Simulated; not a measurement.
Li₂S (anti-fluorite, Fm-3m), a = 5.690 Å, b = 5.690 Å, c = 5.690 Å, α = 90.00°, β = 90.00°, γ = 90.00°; the cell used has 3 atoms.

Relaxed with r²SCAN. Independent-particle spectrum: no excitons, no local fields, no scissors shift; 0.1 eV broadening; ε₁ of the summed bands alone.

**Question.** Tabulate the dielectric function from plane-wave PAW r²SCAN.

**Answer.** 

```
E (eV)  ε₁ xx  ε₂ xx
------  -----  -----
0.0      3.88   0.00
0.3      3.88   0.00
0.6      3.90   0.00
0.9      3.92   0.00
1.2      3.95   0.00
1.5      4.00   0.00
1.8      4.05   0.00
2.1      4.12   0.00
2.4      4.20   0.00
2.7      4.30   0.00
3.0      4.42   0.00
3.3      4.57   0.00
3.6      4.76   0.00
3.9      4.99   0.00
4.2      5.28   0.00
4.5      5.68   0.00
4.8      6.29   0.00
5.1      7.28   0.33
5.4      8.51   1.59
5.7      8.49   3.05
6.0      8.54   4.34
6.3      7.53   6.46
6.6      6.49   6.43
6.9      6.60   7.16
7.2      5.33   9.69
7.5      3.91   8.04
7.8     -0.80  12.19
8.1     -2.20   7.42
8.4     -1.73   5.73
8.7     -1.33   5.04
9.0     -1.05   4.77
9.3     -1.50   4.72
9.6     -1.72   4.17
9.9     -2.08   3.75
10.2    -1.93   2.90
10.5    -1.69   2.61
10.8    -1.68   2.42
11.1    -1.61   1.99
11.4    -1.42   1.77
11.7    -1.30   1.60
12.0    -1.26   1.43
```

**Question.** From ε at 5.5 eV (xx: 8.52 + 2.17i), find n, k, the normal reflectivity and the absorption coefficient.

**Answer.** n = 2.94, k = 0.369, R = 25 %, α = 2kE/ħc = 210000 cm⁻¹.

With all bands, ε∞ without local fields is 3.90. DFPT, with local fields, gives 3.63.

The cell was relaxed with r²SCAN under the symmetry of its start; phonons on a q-mesh show no instability.

Potentials: the later of the program's two PAW sets.
